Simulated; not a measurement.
A run. Input:

Input:
```yaml
crystal:
  lattice:
    - [4.2698057092, 0.0, 0.0]
    - [-2.1349028546, 3.6977602134, 0.0]
    - [0.0, 0.0, 24.2088064554]
  atoms:
    - { symbol: Ge, position: [0.0, 0.0, 0.5] }
    - { symbol: Sb, position: [0.6666666667, 0.3333333333, 0.9179829371] }
    - { symbol: Sb, position: [0.3333333333, 0.6666666667, 0.0820170629] }
    - { symbol: Sb, position: [0.3333333333, 0.6666666667, 0.3476068211] }
    - { symbol: Sb, position: [0.6666666667, 0.3333333333, 0.6523931789] }
    - { symbol: Te, position: [0.3333333333, 0.6666666667, 0.847613908] }
    - { symbol: Te, position: [0.6666666667, 0.3333333333, 0.152386092] }
    - { symbol: Te, position: [0.0, 0.0, 0.7224389379] }
    - { symbol: Te, position: [0.0, 0.0, 0.2775610621] }
    - { symbol: Te, position: [0.6666666667, 0.3333333333, 0.430579033] }
    - { symbol: Te, position: [0.3333333333, 0.6666666667, 0.569420967] }
    - { symbol: Te, position: [0.0, 0.0, 0.0] }
kpoints:
  mp_grid: { grid: [8, 8, 2] }
hamiltonian:
  xc: r2scan
  dispersion: d4
  pseudopotentials: { kind: paw }
scf:
  occupations: { method: gaussian, width: 0.01 }
relax:
  f_tol: 0.01
  max_steps: 60
  cell: { stress_tol: 0.008 }
output: { eigenvalues: true }
```

Output (shortened):

```
Pseudopotential: Ge, paw, valence charge 14
Pseudopotential: Sb, paw, valence charge 15
Pseudopotential: Te, paw, valence charge 16
Functional definition: r2SCAN
Crystal: 12 atoms, lattice volume = 382.226 Å³
Basis set: ecut = 500 eV, 9743 PW (Γ), exchange–correlation on 128×128×720 points (64 copies of the dense FFT grid, shifted against one another)
Bands: 112, of which v1, the nominal top of the filled ones, is band 93 counted from 1 (92 counted from 0)
Symmetry: 12 space group operations
Space group: P-3m1 (ITA 164), of the structure as read, at distance tolerance 7.3e-5 Å
k-points: 20 of 128
SCF 1 converged in 9 iterations: F = -79266.390169 eV  dr2 = 2.60e-8
relax step   1: F+E_penalty+E_count = -79266.39016896 eV  Δ(F+E_penalty+E_count) = +0.000e0 eV  max|allowed force component| = 1.793e-2 eV/Å  Δτ_max = 0.0000 Å  P = +0.045 GPa  Ω = 382.226 Å³  (9 SCF iters, dr2 threshold 1.00e-7 eV, accepted)
Crystal: 12 atoms, lattice volume = 386.145 Å³
Basis set: ecut = 500 eV, 9803 PW (Γ), exchange–correlation on 128×128×720 points (64 copies of the dense FFT grid, shifted against one another)
SCF 2 converged in 9 iterations: F = -79266.385175 eV  dr2 = 1.00e-8
relax step   2: F+E_penalty+E_count = -79266.38517501 eV  Δ(F+E_penalty+E_count) = +4.994e-3 eV  max|allowed force component| = 6.364e-2 eV/Å  Δτ_max = 0.0638 Å  P = -0.020 GPa  Ω = 386.145 Å³  energy of the carried Pulay correction = -3.729e-4 eV  (9 SCF …
Crystal: 12 atoms, lattice volume = 383.438 Å³
SCF 3 converged in 15 iterations: F = -79266.390751 eV  dr2 = 1.20e-12
relax step   3: F+E_penalty+E_count = -79266.39075074 eV  Δ(F+E_penalty+E_count) = -5.818e-4 eV  max|allowed force component| = 4.009e-3 eV/Å  Δτ_max = 0.0183 Å  P = +0.010 GPa  Ω = 383.438 Å³  energy of the carried Pulay correction = -1.157e-4 eV  (15 SCF iters, accepted)
Crystal: 12 atoms, lattice volume = 383.461 Å³
SCF 4 converged in 6 iterations: F = -79266.390757 eV  dr2 = 1.28e-9
relax step   4: F+E_penalty+E_count = -79266.39075744 eV  Δ(F+E_penalty+E_count) = -6.694e-6 eV  max|allowed force component| = 2.152e-3 eV/Å  Δτ_max = 0.0002 Å  P = +0.005 GPa  Ω = 383.461 Å³  energy of the carried Pulay correction = -1.179e-4 eV  (6 SCF …
Crystal: 12 atoms, lattice volume = 383.528 Å³
SCF 5 converged in 9 iterations: F = -79266.390753 eV  dr2 = 6.78e-11
relax step   5: F+E_penalty+E_count = -79266.39075271 eV  Δ(F+E_penalty+E_count) = +4.731e-6 eV  max|allowed force component| = 4.142e-3 eV/Å  Δτ_max = 0.0011 Å  P = -0.003 GPa  Ω = 383.528 Å³  energy of the carried Pulay correction = -1.243e-4 eV  (9 SCF …
Crystal: 12 atoms, lattice volume = 383.528 Å³
SCF 6 converged in 8 iterations: F = -79266.390879 eV  dr2 = 4.61e-13
relax step   6: F+E_penalty+E_count = -79266.39087864 eV  Δ(F+E_penalty+E_count) = -1.259e-4 eV  max|allowed force component| = 4.145e-3 eV/Å  Δτ_max = 0.0000 Å  P = -0.003 GPa  Ω = 383.528 Å³  stress off target by 3.75e-3 GPa  SCF on the basis re-selected at …
SCF converged after 8 iterations
Free energy (F): -79266.390879 eV
Harris-Foulkes:  -79266.390879 eV  (|F-HF|=1.46e-11)
Internal energy: -79266.390879 eV  (E = F + TS)
E sigma→0 (E₀):  -79266.390879 eV
Fermi energy:    9.208325 eV
--- Per-component energies (eV) ---
  E_band       = -2836.371342
  E_kinetic    = 2190.532865
  E_local      = -18895.052678  (includes V_loc(G=0)·N_el)
  E_nonlocal   = -310.137700
  E_hartree    = 10213.604143
  E_xc         = -1382.348658
  E_vxc        = -1257.582262  (∫ρ·V_xc dr)
  E_paw        = -53235.090256  (= ΣΔE_a)
  E_vpaw       = -5070.683159  (= ΣTr[D̂ρ^β])
  E_aug_tail   = -0.000245  (compensation charges beyond the density's cutoff)
  E_vtau       = 79.343521  (kinetic-family band-sum trace: ∫τ·v_τ [+ j·A + Jᵃ·Aᵃ] dr)
  E_ewald      = -17848.924733
  E_disp       = -1.905986  (pairwise vdW)
  E_core_change = 2.932370  (= ΣΔE_core)
  E_smearing   =  0.000000  (= −TS)
  E_closure    =  0.000000  (closes the sum)
  Σ components = -79266.390879   (vs F -79266.390879, Δ=0.00e0)
--- Forces (eV/Å), atoms counted from 1 ---
  atom   1  Ge     0.00000000     0.00000000     0.00000000
  atom   2  Sb     0.00000000     0.00000000     0.00105975
  atom   3  Sb     0.00000000     0.00000000    -0.00105975
  atom   4  Sb     0.00000000     0.00000000    -0.00414546
  atom   5  Sb     0.00000000     0.00000000     0.00414546
  atom   6  Te     0.00000000     0.00000000    -0.00026117
  atom   7  Te     0.00000000     0.00000000     0.00026117
  atom   8  Te     0.00000000     0.00000000    -0.00289018
  atom   9  Te     0.00000000     0.00000000     0.00289018
  atom  10  Te     0.00000000     0.00000000     0.00205233
  atom  11  Te     0.00000000     0.00000000    -0.00205233
  atom  12  Te     0.00000000     0.00000000     0.00000000
  max |Σ_I F_I| component: 9.54e-18 eV/Å
--- Stress (GPa, compression-positive) ---
       -0.001992       0.000000       0.000000
        0.000000      -0.001992       0.000000
        0.000000       0.000000      -0.003747
  P = ⅓ Tr σ = -0.0026 GPa (-0.026 kbar)
--- Band table (eV; the first three rows and the last of 20) ---
  k-point 0: bands = ["-28.9458", "-28.9458", "-28.9458", "-28.9458", "-28.9326", "-28.9326", "-28.9326", "-28.9326", "-28.9262", "-28.9262", "-28.9141", "-28.9141", "-28.9141", "-28.9141", "-28.9034", "-28.9034", "-28.9034", "-28.9034", "-28.8984", …
  k-point 1: bands = ["-28.9458", "-28.9458", "-28.9458", "-28.9458", "-28.9326", "-28.9326", "-28.9326", "-28.9326", "-28.9262", "-28.9262", "-28.9141", "-28.9141", "-28.9141", "-28.9141", "-28.9034", "-28.9034", "-28.9034", "-28.9034", "-28.8984", …
  k-point 2: bands = ["-28.9458", "-28.9458", "-28.9456", "-28.9456", "-28.9327", "-28.9327", "-28.9326", "-28.9326", "-28.9261", "-28.9261", "-28.9140", "-28.9140", "-28.9138", "-28.9138", "-28.9035", "-28.9035", "-28.9034", "-28.9034", "-28.8983", …
  k-point 19: bands = ["-28.9450", "-28.9450", "-28.9444", "-28.9444", "-28.9329", "-28.9329", "-28.9328", "-28.9328", "-28.9252", "-28.9252", "-28.9133", "-28.9133", "-28.9127", "-28.9127", "-28.9038", "-28.9038", "-28.9035", "-28.9035", "-28.8973", …
--- Relaxed structure (5 steps of the walk, 4 accepted, 1 SCFs on fresh bases) ---
  F+E_penalty+E_count = -79266.39087864 eV   max|allowed force component| = 4.145e-3 eV/Å   (the final SCF, on the basis selected at the relaxed cell)
  cell:  # Å, volume = 383.5284 Å³
    - [4.273052492503357, 0.0, 0.0]
    - [-2.1365262462516785, 3.7005720102123214, 0.0]
    - [0.0, 0.0, 24.254392351893195]
  atoms:
    - { symbol: Ge, position: [0.0, 0.0, 0.49999999999999994] }
    - { symbol: Sb, position: [0.6666666666666666, 0.33333333333333326, 0.9181921159101104] }
    - { symbol: Sb, position: [0.33333333333333326, 0.6666666666666665, 0.08180788408988934] }
    - { symbol: Sb, position: [0.33333333333333326, 0.6666666666666665, 0.34821686384638856] }
    - { symbol: Sb, position: [0.6666666666666666, 0.33333333333333326, 0.6517831361536114] }
    - { symbol: Te, position: [0.33333333333333326, 0.6666666666666665, 0.8480721089808058] }
    - { symbol: Te, position: [0.6666666666666666, 0.33333333333333326, 0.1519278910191941] }
    - { symbol: Te, position: [0.0, 0.0, 0.7216574695423528] }
    - { symbol: Te, position: [0.0, 0.0, 0.2783425304576472] }
    - { symbol: Te, position: [0.6666666666666666, 0.33333333333333326, 0.43085945557017785] }
    - { symbol: Te, position: [0.33333333333333326, 0.6666666666666665, 0.569140544429822] }
    - { symbol: Te, position: [0.0, 0.0, 0.0] }
```

Cost: around 9 core-minutes (rough) on shared cores.

The first step of the workflow began from a Materials Project structure, measured or hypothetical; the Crystallography Open Database copy checked does not list it. Its standing as an ambient phase is unchecked. The cell was relaxed with r²SCAN+D4 under the symmetry of its start; its stability against distortions is not shown here. Spin–orbit coupling is left out wherever it is not named.

Potentials: the later of the program's two PAW sets.

The program is a plane-wave DFT code.
